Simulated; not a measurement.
The relaxed structure here is a generated cell of SiC: the first start was made by placing the elements on the sites of a structure type, and the end was not matched to a known phase here, so it may be hypothetical. Known forms of SiC include space group No. 186, 216.

One stationary structure of SiC. Space group Cmmm (No. 65). Calculation: PBEsol (plane waves to 420 eV, PAW, scalar-relativistic).

```xyz
4
Lattice="2.4865 -2.8991 0.0000 2.4865 2.8991 0.0000 0.0000 0.0000 2.7820" Properties=species:S:1:pos:R:3 pbc="T T T"
Si     1.2433     1.4495     0.0000
Si     1.2433    -1.4495     0.0000
C      1.7499     0.0000     1.3910
C      3.2232     0.0000     1.3910
```

For SiC, the volume per atom comes out as 10.03 Å³. The band gap is no gap (metallic) and the density of states at the Fermi level is about 0.43 states/eV/atom (0.05 eV Fermi–Dirac broadening, 12×12×17 k-mesh). The shortest distances is C–C 1.47 Å; C–Si 2.07 Å; Si–Si 2.49 Å and the k-mesh comes out as 12×12×17.

Band energies at high-symmetry points (eV from the Fermi level; labels of this space group; no spin-orbit coupling), from −5 eV up to 4.8 eV:

```tsv
point	energies
Γ	-3.09 -1.15 0.10 2.30 4.28
Y	-2.16 -1.01 -0.13 1.14 2.40
C0	-2.20 -1.23 -0.42 1.14 2.52
Σ0	-2.20 -1.23 -0.42 1.14 2.52
Z	-4.44 -4.42 -4.01 -1.64 -0.23 -0.01
A0	-4.16 -2.80 1.22
E0	-4.16 -2.80 1.22
T	-4.31 -3.27 1.44
```

The calculation was run without spin polarisation, so magnetic states were not tested.

The run could not lose the symmetry of its start, so the end can be a saddle point.

It was reached from a disturbed copy of a Pmma (No. 51) cell, against which it lies -0.23 eV/atom.
